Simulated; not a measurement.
Input and command of a calculation (plane waves; scalar-relativistic PAW potentials unless the input names others):

```yaml
crystal:
  lattice:
    - [4.2548531344, 0.0, 0.0]
    - [0.0, 4.2548531344, 0.0]
    - [0.0, 0.0, 9.7500454994]
  atoms:
    - { symbol: Tl, position: [0.5, 0.0, 0.6404236759] }
    - { symbol: Tl, position: [0.0, 0.5, 0.3595763241] }
    - { symbol: Hg, position: [0.0, 0.0, 0.0] }
    - { symbol: Hg, position: [0.5, 0.5, 0.0] }
    - { symbol: Se, position: [0.5, 0.0, 0.3275791189] }
    - { symbol: Se, position: [0.0, 0.5, 0.6724208811] }
basis:
  ecutwfc: 420
kpoints:
  mp_grid: { grid: [10, 10, 4] }
hamiltonian:
  xc: pbe
scf:
  occupations: { method: gaussian, width: 0.1 }
  max_iter: 3
output:
  forces: true
  eigenvalues: true
  stress: true
```

```bash
dft run input.yaml --threads 1 --pin off --max-ram 2560MiB --backend cpu --events-out ev --progress --plain --runs-dir out
```

Abridged log:
```
Basis set: ecut = 420 eV, 3433 PW (Γ), exchange–correlation on 60×60×144 points (8 copies of the dense FFT grid, shifted against one another)
Bands: 59, of which v1, the nominal top of the filled ones, is band 49 counted from 1 (48 counted from 0)
Symmetry: 16 space group operations
k-points: 63 of 400
SCF iter   1: F=—  HF=-61454.293966 eV  |F-HF|=—  |Δ(HF+E_count)|=         —  Δρ=3.17e-3  dr2=1.51e-1  ethr=1.77e-3  ⟨swp⟩=5.9  Hψ=33161  notcnv=0
SCF iter   2: F=—  HF=-61454.292949 eV  |F-HF|=—  |Δ(HF+E_count)|=   1.02e-3  Δρ=3.72e-3  dr2=2.12e-1  ethr=1.54e-4  ⟨swp⟩=6.2  Hψ=21647  notcnv=0
SCF iter   3: F=—  HF=-61454.271289 eV  |F-HF|=—  |Δ(HF+E_count)|=   2.17e-2  Δρ=1.28e-3  dr2=1.73e-2  ethr=1.54e-4  ⟨swp⟩=6.2  Hψ=21228  notcnv=0
```

Question: What should be changed?

Answer: The fault is too few SCF iterations (scf.max_iter: not typed → 3, the first being the value of the sound run). Setting it back cures it. The log, from which this was withheld above, says: «Error: did not converge after 3 iterations: dr2 = 1.73e-2 (threshold 1.00e-7), under the density mixer `msr1`, which `scf.mixing.algorithm: auto` chose by the deck's other keys (type `scf.mixing.algorithm: msr1` to keep it); raise `scf.max_iter`, which need not help a stalled SCF, or adjust the mixing (`scf.mixing`) or, under a smearing, its width (`scf.occupations.width` …» The run stopped without converging. A reference run on usual settings, whose relaxation ended at this geometry, converged, and the end of its own relaxation has pressure 0.00 GPa, largest force 0.001 eV/Å, no gap on the mesh.

Time: 40 s on 1 thread of Arm Neoverse V2, with other jobs on the host, peak memory 0.67 GiB.